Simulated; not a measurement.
Data sheet: CoMo (DFT)

CoMo:
```
CELL_PARAMETERS angstrom
      2.62298     0.00000     0.00000
      0.00000     2.62298     0.00000
      0.00000     0.00000     3.67991
ATOMIC_POSITIONS crystal
  Co 0.00000 0.00000 0.00000
  Mo 0.50000 0.50000 0.50000
```

Space group P4/mmm (No. 123), L1₀ or tetragonal B2; conventional cell a = 2.6230 Å, b = 2.6230 Å, c = 3.6799 Å, α = 90.00°, β = 90.00°, γ = 90.00°.

Method: r²SCAN in a plane-wave PAW code. Geometry: relaxed at this level of theory. Other levels are named where they apply.

### Cell and energy

| Item | Result |
|---|---|
| Volume per atom | 12.66 Å³ |
| Density | 10.16 g/cm³ |
| Formation energy from the elements (no fitted shifts) | 0.18 eV/atom |

### Electronic structure

| Quantity | Result |
|---|---|
| Electronic character | metallic (no gap) |
| Density of states at the Fermi level | 0.53 states/eV per atom (mean over ±0.08 eV) |
| Gap with spin–orbit coupling | none (metallic) |

### Magnetism

| Item | Value |
|---|---|
| Magnetic order | non-magnetic (starting moments vanished) |

### Mechanics

| Property | Result |
|---|---|
| Bulk modulus (Birch–Murnaghan fit) | 276 GPa |
| Pressure derivative B′ | 4.4 |

### Charges

| Item | Value |
|---|---|
| Bader charges | Co -0.46, Mo +0.46 e |

The start of the workflow was typed in or built on a structure type; neither database checked (COD, Materials Project) lists it. Its standing as an ambient phase is unchecked. Symmetry was held in the r²SCAN relaxation; whether a distortion lowers the energy is not shown. The workflow began spin-polarised and lost its moments. Its formation energy is positive at this level, so the cell may be metastable or incomplete. Axis ratios of metals converge slowly with the k-mesh, so a and c are less sure than the volume. The references are the lowest solids computed at this level, not always the standard phases. Spin–orbit coupling is left out wherever it is not named.

Potentials: the earlier of the program's two PAW sets. The files were generated under PBE; for other functionals the program regenerates the frozen cores, and for LDA and PBEsol the local potential too.
